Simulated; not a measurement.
The calculation used DFT PBE, scalar-relativistic, plane waves, PAW.

Cutoff 420 eV; k points 8×12×8 on the computed 4-atom cell (Γ-centred); Gaussian smearing, width 0.10 eV; no spin polarisation.

```yaml
crystal:
  lattice:
    - [6.02569, 0.00000, 0.00000]
    - [0.00000, 3.89775, 0.00000]
    - [0.00000, 0.00000, 6.19982]
  atoms:
    - { symbol: Sr, position: [0.75000, 0.50000, 0.80541] }
    - { symbol: Sr, position: [0.25000, 0.50000, 0.19459] }
    - { symbol: Sc, position: [0.75000, 0.00000, 0.30405] }
    - { symbol: Sc, position: [0.25000, 0.00000, 0.69595] }
```

Task: Is this geometry at equilibrium? Which atom feels the largest force?

Result: It isn't. Atom 3 (Sc) feels (0.00, 0.00, 0.37) eV/Å, 0.365 eV/Å in size, and symmetry-related atoms feel the same size.

Task: Give all forces and the stress.

Result:
```tsv
atom	Fx	Fy	Fz
Sr1	0.000	0.000	-0.228
Sr2	0.000	0.000	0.228
Sc3	0.000	0.000	0.365
Sc4	0.000	0.000	-0.365
```
Stress (GPa, compression positive):
```
-0.31  0.00  0.00
 0.00 -0.49  0.00
 0.00  0.00 -0.05
```

Spin polarisation was left out, and a magnetic state may lie lower.

Timing: the PBE single point behind this (4 atoms in its input) needed 23 s on one thread (processor not recorded). The program was a development build.
